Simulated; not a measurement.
Starting cell, W₂C (CdI2 type, space group P-3m1):

```
W2C
1.0
    6.01767     0.00000     0.00000
   -1.50442     2.60573     0.00000
    0.00000     0.00000     4.62296
C W
2 4
Direct
  0.00000   0.00000   0.00000
  0.50000   0.00000   0.00000
  0.16667   0.66667   0.25550
  0.66667   0.66667   0.25550
  0.33333   0.33333   0.74450
  0.83333   0.33333   0.74450
```

Scan: atom 4 (W, nearest neighbour C at 2.101 Å; its periodic images, 3.0 Å or more away, move with it) is displaced along Cartesian [110], direction (0.707, 0.707, 0.000) in Cartesian axes, by s. The other atoms stay.

All values below come from PBEsol-D3(BJ) (plane waves to 420 eV, PAW, scalar-relativistic). k mesh 7×14×8 (Γ-centred), Fermi-Dirac smearing 0.05 eV. Energies are smeared free energies. Stress and pressure are positive under compression. Left out: 3 of 11 points, with atoms too close for the PAW data. With partly filled bands, energies and forces of such displacements shift with the k mesh and the smearing. F∥ is the force on the atom along that direction. F⊥ is the part of the force across the line. Spin-orbit coupling is left out, though W is heavy. W2C is run without spin polarisation. W2C was placed on the CdI2 prototype, one of several carbon orderings described for this carbide; the cell is the computed one, not a measured one. W2C was relaxed with its symmetry unable to fall. The zero of ΔE is the undisplaced structure.

```
s (Å)   ΔE (meV/cell)  |F⊥| (eV/Å)  F∥ (eV/Å)  P (GPa)
------  -------------  -----------  ---------  -------
-0.504           2015        3.986      8.611     16.4
-0.378           1092        2.365      6.082      9.4
-0.252            472        1.097      3.810      4.2
-0.126            119        0.313      1.856      1.1
0.000               0        0.056      0.000      0.0
0.126             131        0.458     -2.151      1.1
0.252             566        1.656     -4.882      4.6
0.378            1396        3.837     -8.412     10.7
```

Summary:

| Quantity | Value |
|---|---|
| Energy at s = 0.378 Å | 1396 meV/cell |
| Force along the line at s = -0.504 Å | 8.61 eV/Å |
| Symmetry of the curve | not even: the positive side lies higher at ±0.378 Å |
| Shape of the curve | a single well with its minimum at or next to zero displacement |
| Force constant k = d²E/ds² at s = 0 (finite differences) | 15.5 eV/Å² |
| Harmonic estimate at the end of the scan | ½ks² = 1104 meV/cell against the computed 1396 meV/cell, so the well is stiffer than harmonic there |

(A displaced cell: forces are minus the slopes of the energy, force constants its curvatures, and phonons follow from these.)
